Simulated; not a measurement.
Values for one crystal, relaxed and computed with DFT-PBEsol with PAW potentials; other levels are named.

- Volume per atom = 10.16 Å³
- Band gap = 3.02 eV (indirect)
- Zero-point energy = 82.7 meV/atom
- Young's modulus = 254 GPa
- Hole effective mass = 1.2 along y, 0.59 along z (mₑ)
- Poisson's ratio = 0.28
- Hill bulk and shear moduli = 194 and 99.1 GPa

Which of these materials gives this?
A) GaBO3, R-3c (Ga on 6b, B on 6a, O on 18e)
B) CaO, rock salt
C) Cs2O, R-3m (Cs on 6c, O on 3a)
D) TiAl2O5, Cmcm (Pearson symbol oS32)

D, TiAl2O5, Cmcm (Pearson symbol oS32)

The workflow started from a Materials Project entry (that database holds measured and hypothetical structures alike); the Crystallography Open Database copy checked does not list it. Its standing as an ambient phase is unchecked. The cell was relaxed with PBEsol under the symmetry of its start; whether a distortion lowers the energy is not shown. No spin polarisation was allowed.

Potentials: the later of the program's two PAW sets.
